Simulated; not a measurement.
**SiS$_{2}$: computed property card**

SiS₂:
```xyz
6
Lattice="-2.7773 2.7773 4.3481 2.7773 -2.7773 4.3481 2.7773 2.7773 -4.3481" Properties=species:S:1:pos:R:3 pbc="T T T"
Si     0.0000     2.7773     2.1741
Si     0.0000     0.0000     0.0000
S      1.3887     1.2088    -1.0870
S      1.2088     4.1660     1.0870
S      1.3887     1.5686     3.2611
S      1.5686    -1.3887     5.4352
```

Space group I-42d (No. 122); conventional cell a = 5.5546 Å, b = 5.5546 Å, c = 8.6963 Å, α = 90.00°, β = 90.00°, γ = 90.00°.

Method: r²SCAN in a plane-wave PAW code. Geometry: relaxed at this level of theory. Other levels are named where they apply.

### Cell and energy

| Property | Result |
|---|---|
| Volume per atom | 22.36 Å³ |
| Density | 2.28 g/cm³ |
| Formation energy from the elements (no fitted shifts) | -0.74 eV/atom |

### Electronic structure

| Quantity | Result |
|---|---|
| Band gap | 3.54 eV (indirect) |
| Valence-band maximum | on the S0–Γ line, 4 % of the way from S0 (k = 0.339, -0.339, 0.339 in fractions of the reciprocal vectors) |
| Conduction-band minimum | at Γ |
| Smallest direct gap on the standard path | 3.70 eV |
| Electron effective mass | 0.38, 0.61, 0.61 mₑ (principal values) |
| Hole effective mass | 0.94, 1.0, 1.6 mₑ (principal values) |
| HSE06 gap on the r²SCAN cell | 4.20 eV |

### Mechanics

| Property | Value |
|---|---|
| Bulk modulus (Birch–Murnaghan fit) | 28.4 GPa |
| Pressure derivative B′ | 4.1 |

### Charges

| Quantity | Value |
|---|---|
| Bader charges | Si +2.67, S -1.33 e |

The first step of the workflow began from a Materials Project structure, measured or hypothetical; the Crystallography Open Database files this formula in space group No. 122, but the cells were not matched. Its standing as an ambient phase is unchecked. Symmetry was held in the r²SCAN relaxation; whether a distortion lowers the energy is not shown. The references are the lowest solids computed at this level, not always the standard phases.

Potentials: the later of the program's two PAW sets.
